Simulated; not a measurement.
In plane-wave PAW r²SCAN, Li in the hcp (Mg type) structure (P6_3/mmc) relaxes to a = 3.092 Å, c = 5.063 Å. Li has 12 nearest neighbours from 3.09 Å (anticuboctahedral).

Electronic character: metallic (no gap).

An equation-of-state fit gives a bulk modulus of 13.0 GPa. The relaxed-ion elastic constants in GPa are C11 = 20.5, C12 = 12.4, C13 = 6.0, C33 = 27.2, C44 = 4.8. The elastic constants imply a Debye temperature near 375 K. The highest mode at Γ lies at 9.66 THz.

The workflow started from a Materials Project entry (that database holds measured and hypothetical structures alike); the Crystallography Open Database files this formula in space group No. 194, but the cells were not matched. It is not the phase usual at ambient conditions (space group No. 229). The cell was relaxed with r²SCAN under the symmetry of its start; of distortions, only those at the zone centre were tested. As this level gives no gap, shear constants depend on the k-mesh and smearing (Fermi–Dirac, 0.1 eV here). As this level gives no gap, phonon frequencies hold no LO–TO term and depend on the k-mesh and smearing (Fermi–Dirac, 0.1 eV here). Axis ratios of metals converge slowly with the k-mesh, so a and c are less sure than the volume.

Potentials: the earlier of the program's two PAW sets. The files were generated under PBE; for other functionals the program regenerates the frozen cores, and for LDA and PBEsol the local potential too.
